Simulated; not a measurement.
**zincblende-structured RaSe**

Computed with an electronic-structure code (plane waves, PAW, 600 eV cutoff): PBE, scalar-relativistic, no spin polarisation, 8×8×8 k-mesh, Gaussian smearing of 0.05 eV; PAW files: the program's generated set soft_2.

```yaml
crystal:
  lattice:
    - [0.00000, 3.76453, 3.76453]
    - [3.76453, 0.00000, 3.76453]
    - [3.76453, 3.76453, 0.00000]
  atoms:
    - { symbol: Ra, position: [0.00000, 0.00000, 0.00000] }
    - { symbol: Se, position: [0.25000, 0.25000, 0.25000] }
```

This is a trial structure: the heavier alkaline earths' oxides and chalcogenides take the rock-salt structure.

The cell is relaxed to zero pressure at this level.

Elastic constants come from the stress of slightly strained cells with relaxed atoms, in GPa, Voigt order xx, yy, zz, yz, xz, xy in the Cartesian frame of the vectors above.

```
23.6 20.8 20.8  0.0  0.0  0.0
20.8 23.6 20.8  0.0  0.0  0.0
20.8 20.8 23.6  0.0  0.0  0.0
 0.0  0.0  0.0  5.3  0.0  0.0
 0.0  0.0  0.0  0.0  5.3  0.0
 0.0  0.0  0.0  0.0  0.0  5.3
```

Problem. Is the crystal mechanically stable, and what are its polycrystalline moduli?

Solution. Stable against homogeneous strain: the smallest eigenvalue of the tensor is 2.7 GPa. Hill averages: K = 22 GPa, G = 3.1 GPa, E = 8.9 GPa, ν = 0.43.

For a cubic crystal three numbers say it all: C11 = 23.6, C12 = 20.8, C44 = 5.3 GPa. K = (C11 + 2C12)/3 = 21.7 GPa. The two shear moduli are C44 and C′ = (C11 − C12)/2 = 1.4 GPa, so Zener's ratio C44/C′ is 3.93: the crystal is stiffest along ⟨111⟩ and softest along ⟨100⟩. The Cauchy pressure C12 − C44 is 16 GPa; pair forces would make it zero if every atom sat on a centre of inversion, which isn't so here, so internal relaxation also enters.

The equation of state, an independent route, gives B0 = 22 GPa, against 22 GPa here.

It took roughly 6 core-minutes on a shared host.

 Scalar-relativistic only: spin–orbit splittings of the heavy atoms' levels are missing.
